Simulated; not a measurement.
Each is relaxed and computed with DFT-r²SCAN with PAW potentials. Which is the only metal?
(A) BeS, NiAs type
(B) NaCl, NiAs type
(C) InP, NiAs type
(D) BP, P4_2/mnm (B on 4f, P on 4g)

C, InP, NiAs type. InP: metal; BP: gap 0.55 eV (indirect); NaCl: gap 5.24 eV (direct); BeS: gap 1.80 eV (indirect). Typed or built starts, not in the databases checked: InP, NiAs type; BP, P4_2/mnm (B on 4f, P on 4g). Not the usual ambient phase: InP, NiAs type; BP, P4_2/mnm (B on 4f, P on 4g); NaCl, NiAs type; BeS, NiAs type. All cells were relaxed under the symmetry of their starts (and spin orders); stability against distortions was not tested throughout. Scalar-relativistic: spin–orbit coupling is off unless named, which matters more the heavier the elements.

Potentials: the earlier of the program's two PAW sets.
